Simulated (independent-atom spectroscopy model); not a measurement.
# X-ray fluorescence of CsMnCl₃

Material: CsMnCl₃, density 3.477 g/cm³ (from a cell in the Crystallography Open Database). Calculated with the Sherman equation for a thick sample under monochromatic light: primary fluorescence only, ideal detector. Only a fixed set of main lines is modelled (Kα, Kβ; from Sc Lℓ, Lη, Lα, Lβ1-4,6,15, Lγ1-3; from Gd Mα and Mβ, which are rough), and Siegbahn partners within 80 eV are merged at their weighted mean. Lines under 1 keV or 0.3 % are left out.

Input settings:

```yaml
task: "xrf"
elements: ["Cs", "Mn", "Cl"]
counts: [1, 1, 3]
density: 3.477   # g/cm^3
photon_energy: 15.0   # keV
incidence_angle: 60   # deg
take_off_angle: 40   # deg
```

Conditions: 15 keV photons, incidence 60°, take-off 40° from the surface.

| energy (keV) | assignment | relative intensity | depth (μm) |
| --- | --- | --- | --- |
| 2.622 | Cl Kα1,2 | 13.3 | 2.4 |
| 2.816 | Cl Kβ1,3 | 1.3 | 2.9 |
| 3.795 | Cs Lℓ | 1.1 | 3.2 |
| 4.142 | Cs Lη | 0.59 | 3.9 |
| 4.285 | Cs Lα1,2 | 39.7 | 4.3 |
| 4.620 | Cs Lβ1 | 27.4 | 5.1 |
| 4.690 | Cs Lβ3,4 | 15.6 | 5.3 |
| 4.781 | Cs Lβ6 | 0.44 | 5.6 |
| 4.935 | Cs Lβ2,15 | 8.4 | 6.0 |
| 5.281 | Cs Lγ1 | 3.5 | 4.2 |
| 5.549 | Cs Lγ2,3 | 2.6 | 3.9 |
| 5.895 | Mn Kα1,2 | 100.0 | 4.1 |
| 6.490 | Mn Kβ1,3 | 16.8 | 5.1 |

The depth is the 1/e sampling depth of each line in this geometry.
